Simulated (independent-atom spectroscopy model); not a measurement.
# Angle-resolved photoemission from 2.3 nm IrO₂ on Si

Model calculation of the angle-resolved photoelectron peak ratio of a uniform film on a substrate, with effective attenuation lengths from TPP-2M inelastic mean free paths (nominal band gaps) corrected for elastic scattering by the single-scattering albedo, Dirac-Hartree-Slater cross sections, magic-angle geometry in the dipole approximation. Angles are from the surface normal. Film IrO₂ (10.41 g/cm³) on Si (2.33 g/cm³), photon energy 1486.7 eV, peaks Ir 4d5/2 (film) and Si 2s (substrate).

Attenuation lengths: 1.40 nm for the film peak in the film, 1.54 nm for the substrate peak in the film and 2.75 nm in the substrate.

The ratio is R = R∞·[1 − exp(−d/(L_f cos θ))]/exp(−d/(L_s cos θ)), with L_f and L_s the first two lengths and R∞ = 3.244 the ratio of the bulk signals, which holds the third.

```csv
emission angle (°),film/substrate ratio
0,11.7
10,12.0
20,13.2
30,15.5
40,20.2
45,24.3
50,30.7
55,41.5
```
